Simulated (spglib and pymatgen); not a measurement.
**ZnS: one structure**

Space group P3m1 (No. 156); a = 3.8079 Å, b = 3.8079 Å, c = 56.0408 Å, α = 90.00°, β = 90.00°, γ = 120.00°

```tsv
atom	site	symmetry	x	y	z
Zn	1a	3m.	0.0000	0.0000	0.1667
Zn	1b	3m.	0.3333	0.6667	0.7222
Zn	1c	3m.	0.6667	0.3333	0.2778
Zn	1b	3m.	0.3333	0.6667	0.5556
Zn	1b	3m.	0.3333	0.6667	0.0556
Zn	1c	3m.	0.6667	0.3333	0.6111
Zn	1a	3m.	0.0000	0.0000	0.6667
Zn	1c	3m.	0.6667	0.3333	0.1111
Zn	1c	3m.	0.6667	0.3333	0.4445
Zn	1b	3m.	0.3333	0.6667	0.2223
Zn	1c	3m.	0.6667	0.3333	0.7778
Zn	1c	3m.	0.6667	0.3333	0.9445
Zn	1b	3m.	0.3333	0.6667	0.3889
Zn	1a	3m.	0.0000	0.0000	0.3333
Zn	1b	3m.	0.3333	0.6667	0.8334
Zn	1a	3m.	0.0000	0.0000	0.0001
Zn	1a	3m.	0.0000	0.0000	0.8889
Zn	1a	3m.	0.0000	0.0000	0.5000
S	1c	3m.	0.6667	0.3333	0.9861
S	1a	3m.	0.0000	0.0000	0.0417
S	1c	3m.	0.6667	0.3333	0.4861
S	1b	3m.	0.3333	0.6667	0.4305
S	1c	3m.	0.6667	0.3333	0.6528
S	1c	3m.	0.6667	0.3333	0.1528
S	1a	3m.	0.0000	0.0000	0.5416
S	1b	3m.	0.3333	0.6667	0.0972
S	1b	3m.	0.3333	0.6667	0.7638
S	1a	3m.	0.0000	0.0000	0.7083
S	1c	3m.	0.6667	0.3333	0.8195
S	1a	3m.	0.0000	0.0000	0.3750
S	1a	3m.	0.0000	0.0000	0.9305
S	1b	3m.	0.3333	0.6667	0.5972
S	1b	3m.	0.3333	0.6667	0.2639
S	1c	3m.	0.6667	0.3333	0.3194
S	1a	3m.	0.0000	0.0000	0.2083
S	1b	3m.	0.3333	0.6667	0.8750
```

Primitive lattice vectors (Å):
```
 3.8079   0.0000   0.0000
-1.9040   3.2977   0.0000
 0.0000   0.0000  56.0408
```

Q: Compute the reciprocal basis b1, b2, b3 (a_i·b_j = 2π δ_ij).

A: rows in 1/Å:
```
1.6500  0.9526  0.0000
0.0000  1.9053  0.0000
0.0000  0.0000  0.1121
```

Zone volume 0.3525 Å⁻³.

Q: How many irreducible k-points remain of a Γ-centred 18×18×1 mesh, with time reversal?

A: 37 of 324.

Coordinates from mp-556448 of the Materials Project (computed, not measured). Worked out with spglib and pymatgen to 0.01 Å.
